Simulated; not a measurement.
SnSe2 (CdI2 type), relaxed with PBE (plane waves, PAW): a = b = 3.8719 Å, c = 7.0089 Å, α = β = 90.00°, γ = 120.00°.

```
Quantity        Value
--------------  -----
gap (eV)         0.69
ΔH_f (eV/atom)  -0.34
```

Question: The same phase is relaxed and computed with r²SCAN in the same code. What are the cell and these values now?

Answer: a = 3.8409 Å, b = 3.8409 Å, c = 6.5273 Å, α = 90.00°, β = 90.00°, γ = 120.00°.

gap (eV): 0.99
ΔH_f (eV/atom): -0.43

Relaxed far from the usual cell of the phase: SnSe2, CdI2 type with PBE. Weakly bound layers, chains or molecules computed without a dispersion correction, so cells and soft constants are ill determined: SnSe2, CdI2 type with PBE; SnSe2, CdI2 type with r²SCAN. All cells were relaxed under the symmetry of their starts (and spin orders); stability against distortions was not tested throughout. Scalar-relativistic: spin–orbit coupling is off unless named, which matters more the heavier the elements.

Potentials: the later of the program's two PAW sets.

The program is a plane-wave DFT code.

Formation energies count from the lowest solids of the elements computed at the same level, not from gases.
